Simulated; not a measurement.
A starting guess for Ru:

```yaml
crystal:
  lattice:
    - [2.70000, 0.00000, 0.00000]
    - [-1.35000, 2.33827, 0.00000]
    - [0.00000, 0.00000, 8.81816]
  atoms:
    - { symbol: Ru, position: [0.00000, 0.00000, 0.00000] }
    - { symbol: Ru, position: [0.66667, 0.33333, 0.25000] }
    - { symbol: Ru, position: [0.00000, 0.00000, 0.50000] }
    - { symbol: Ru, position: [0.33333, 0.66667, 0.75000] }
```

What pressure does plane-wave PAW PBE find here?

-2.1 GPa.

Cell and atoms are relaxed under the start's symmetry. What changes?

The volume shrinks by 0.7 % and the energy changes by -4 meV/atom; space group P6_3/mmc. Structure at the end of this first relaxation, on a coarse k-mesh:
```yaml
crystal:
  lattice:
    - [2.70845, 0.00000, 0.00000]
    - [-1.35423, 2.34559, 0.00000]
    - [0.00000, 0.00000, 8.70106]
  atoms:
    - { symbol: Ru, position: [0.00000, 0.00000, 0.00000] }
    - { symbol: Ru, position: [0.66667, 0.33333, 0.25000] }
    - { symbol: Ru, position: [0.00000, 0.00000, 0.50000] }
    - { symbol: Ru, position: [0.33333, 0.66667, 0.75000] }
```

The start of the workflow was typed in or built on a structure type. Its sites differ from those of the usual phase in this space group: another stacking or structure type. The cell was relaxed with PBE under the symmetry of its start; its stability against distortions is not shown here. No spin polarisation was allowed.

Potentials: the earlier of the program's two PAW sets.
